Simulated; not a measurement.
Input file for the program:

Input:
```yaml
crystal:
  lattice:
    - [3.9548282149, 0.0, 0.0]
    - [0.0, 3.9548282149, 0.0]
    - [0.0, 0.0, 5.5448982918]
  atoms:
    - { symbol: Zn, position: [0.0, 0.0, 0.0] }
    - { symbol: Sn, position: [0.5, 0.5, 0.5] }
    - { symbol: P, position: [0.0, 0.5, 0.2230271305] }
    - { symbol: P, position: [0.5, 0.0, 0.7769728695] }
kpoints:
  mp_grid: { grid: [7, 7, 5] }
  band_path:
    path:
      - [[0.0, 0.0, 0.0], [0.0, 0.5, 0.0], [0.5, 0.5, 0.0], [0.0, 0.0, 0.0], [0.0, 0.0, 0.5], [0.0, 0.5, 0.5], [0.5, 0.5, 0.5], [0.0, 0.0, 0.5]]  # Γ-X-M-Γ-Z-R-A-Z
      - [[0.0, 0.5, 0.0], [0.0, 0.5, 0.5]]  # X-R
      - [[0.5, 0.5, 0.0], [0.5, 0.5, 0.5]]  # M-A
      - [VBM, CBM]
    npoints: 12
basis: { xc_grid: 2 }
hamiltonian:
  xc: lda
  pseudopotentials: { kind: paw }
scf:
  n_extra_bands: 8
  convergence: { dr2_threshold: 0.0000000001 }
  occupations: { method: fixed }
checkpoint: { write: static.run }
output:
  forces: true
  stress: true
  eigenvalues: true
  cutoff_correction: 700 eV
  dos:
    e_range: [-15.0, 12.0]
    de: 0.05
    nscf_kmesh: { grid: [11, 11, 8] }
    projected: { site_lists: { cell: [P, Sn, Zn] } }
```

Output (shortened):

```
Pseudopotential: Zn, paw, valence charge 12
Pseudopotential: Sn, paw, valence charge 14
Pseudopotential: P, paw, valence charge 5
Functional definition: SPW92
Crystal: 4 atoms, lattice volume = 86.726 Å³
Basis set: ecut = 420 eV, 1715 PW (Γ), exchange–correlation on 54×54×80 points (8 copies of the dense FFT grid, shifted against one another)
Bands: 26, of which v1, the nominal top of the filled ones, is band 18 counted from 1 (17 counted from 0)
Symmetry: 8 space group operations
Space group: P-4m2 (ITA 115), of the structure as read, at distance tolerance 4.4e-5 Å
k-points: 30 of 245 (time reversal used)
SCF iter   1: F=—  HF=-10578.440091 eV  |F-HF|=—  |Δ(HF+E_count)|=         —  Δρ=6.07e-3  dr2=2.34e-2  ethr=1.77e-3  ⟨swp⟩=5.5  Hψ=3385  notcnv=0  defer=177
preconditioner: auto → Resta (q_TF=auto, 2.356 Å⁻¹)
SCF iter   2: F=—  HF=-10578.431142 eV  |F-HF|=—  |Δ(HF+E_count)|=   8.95e-3  Δρ=3.01e-3  dr2=5.79e-3  ethr=6.50e-5  ⟨swp⟩=2.2  Hψ=1276  notcnv=0  defer=180
SCF iter   3: F=—  HF=-10578.429519 eV  |F-HF|=—  |Δ(HF+E_count)|=   1.62e-3  Δρ=9.74e-4  dr2=5.00e-4  ethr=1.61e-5  ⟨swp⟩=3.0  Hψ=1356  notcnv=0  defer=180
SCF iter   4: F=—  HF=-10578.429346 eV  |F-HF|=—  |Δ(HF+E_count)|=   1.72e-4  Δρ=3.22e-4  dr2=6.72e-5  ethr=1.39e-6  ⟨swp⟩=2.0  Hψ=1119  notcnv=0  defer=173
SCF iter   5: F=—  HF=-10578.429321 eV  |F-HF|=—  |Δ(HF+E_count)|=   2.55e-5  Δρ=9.25e-5  dr2=8.02e-6  ethr=1.87e-7  ⟨swp⟩=2.0  Hψ=1245  notcnv=0  defer=160
SCF iter   6: F=—  HF=-10578.429317 eV  |F-HF|=—  |Δ(HF+E_count)|=   3.65e-6  Δρ=2.94e-5  dr2=1.14e-6  ethr=2.23e-8  ⟨swp⟩=2.0  Hψ=1234  notcnv=0  defer=155
SCF iter   7: F=—  HF=-10578.429318 eV  |F-HF|=—  |Δ(HF+E_count)|=   1.10e-6  Δρ=8.87e-6  dr2=8.30e-8  ethr=3.16e-9  ⟨swp⟩=2.4  Hψ=1019  notcnv=0  defer=155
SCF iter   8: F=—  HF=-10578.429318 eV  |F-HF|=—  |Δ(HF+E_count)|=   1.88e-8  Δρ=1.93e-6  dr2=4.09e-9  ethr=2.30e-10  ⟨swp⟩=2.2  Hψ=908  notcnv=0  defer=155
SCF iter  10: F=-10578.429318 eV  HF=-10578.429318 eV  |F-HF|=7.28e-12  |Δ(HF+E_count)|=  3.64e-12  Δρ=1.13e-7  dr2=1.31e-11  ethr=1.00e-12  ⟨swp⟩=14.2  Hψ=5170  notcnv=0
SCF 1 converged in 10 iterations: F = -10578.429318 eV  dr2 = 1.31e-11
NSCF: frozen V_eff on 40 k-points
NSCF: frozen V_eff on 40 k-points
NSCF: frozen V_eff on 40 k-points
NSCF: frozen V_eff on 40 k-points
NSCF: frozen V_eff on 14 k-points
NSCF: frozen V_eff on 13 k-points
NSCF: frozen V_eff on 12 k-points
NSCF: frozen V_eff on 12 k-points
NSCF: frozen V_eff on 12 k-points
NSCF: frozen V_eff on 12 k-points
NSCF: frozen V_eff on 7 k-points
NSCF: frozen V_eff on 124 k-points
NSCF: frozen V_eff on 105 k-points
SCF converged after 10 iterations
Free energy (F): -10578.429318 eV
Harris-Foulkes:  -10578.429318 eV  (|F-HF|=7.28e-12)
Internal energy: -10578.429318 eV  (E = F + TS)
E sigma→0 (E₀):  -10578.429318 eV
Estimated correction to a cutoff of 700 eV: -0.006128 eV
Fermi energy:    7.592045 eV
--- Per-component energies (eV) ---
  E_band       = -97.000315
  E_kinetic    = 462.132116
  E_local      = -3141.215097  (includes V_loc(G=0)·N_el)
  E_nonlocal   = 657.053725
  E_hartree    = 1484.285226
  E_xc         = -637.315078
  E_vxc        = -274.596755  (∫ρ·V_xc dr)
  E_paw        = -6831.007013  (= ΣΔE_a)
  E_vpaw       = -768.944472  (= ΣTr[D̂ρ^β])
  E_aug_tail   = -0.000363  (compensation charges beyond the density's cutoff)
  E_ewald      = -2574.579577
  E_core_change = 2.216743  (= ΣΔE_core)
  E_smearing   =  0.000000  (= −TS)
  E_closure    = 0.000000  (closes the sum)
  Σ components = -10578.429318   (vs F -10578.429318, Δ=0.00e0)
  [band-id]    e_kinetic+e_local+e_nonlocal+2·e_hartree+e_vxc+e_vpaw+e_augmentation_tail = -97.000392   (vs E_band -97.000315, Δ=-7.70e-5)
--- Forces (eV/Å), atoms counted from 1 ---
  atom   1  Zn     0.00000000     0.00000000     0.00000000
  atom   2  Sn     0.00000000     0.00000000     0.00000000
  atom   3  P      0.00000000     0.00000000     0.00053015
  atom   4  P      0.00000000     0.00000000    -0.00053015
  max |Σ_I F_I| component: 8.33e-17 eV/Å
--- Stress (GPa, compression-positive) ---
       -0.001751       0.000000       0.000000
        0.000000      -0.001751       0.000000
        0.000000       0.000000       0.000761
  P = ⅓ Tr σ = -0.0009 GPa (-0.009 kbar)
--- Band table (eV; the first three rows and the last of 30) ---
  k-point 0: bands = ["-14.0198", "-13.9847", "-13.9847", "-13.9466", "-13.9122", "-5.0508", "-2.5352", "0.1682", "0.4399", "0.4399", "0.6323", "0.6847", "1.1741", "4.6341", "4.6341", "7.4770", "7.5920", "7.5920", "8.1419", "8.7953", "9.8080", "10.9964", …
  k-point 1: bands = ["-14.0199", "-13.9847", "-13.9847", "-13.9463", "-13.9122", "-4.9094", "-2.9151", "0.0878", "0.4341", "0.4341", "0.6016", "0.6847", "1.8556", "4.8059", "4.8059", "6.3102", "7.1227", "7.1227", "8.5476", "9.3515", "10.3173", "11.0044", …
  k-point 2: bands = ["-14.0199", "-13.9849", "-13.9849", "-13.9458", "-13.9122", "-4.5407", "-3.5954", "0.0379", "0.4248", "0.4248", "0.5941", "0.6847", "3.1585", "4.8117", "5.2511", "5.2511", "6.3185", "6.3185", "8.8886", "9.6394", "10.7835", "11.2126", …
  k-point 29: bands = ["-14.0079", "-14.0074", "-13.9482", "-13.9326", "-13.9272", "-2.6656", "-2.5376", "-0.2231", "0.4704", "0.4925", "0.6971", "0.8295", "0.9106", "2.3002", "3.3395", "3.9097", "4.3884", "5.1083", "10.1600", "11.0690", "11.1784", "12.6654", …
```

Cost: about 40 core-seconds (a rough figure) on shared cores.

The first step of the workflow began from a Materials Project structure, measured or hypothetical; the Crystallography Open Database copy checked does not list it. Its standing as an ambient phase is unchecked. The LDA relaxation kept the symmetry of its start; whether a distortion lowers the energy is not shown. Spin–orbit coupling is left out wherever it is not named.

Potentials: the later of the program's two PAW sets.

The program is a plane-wave DFT code.
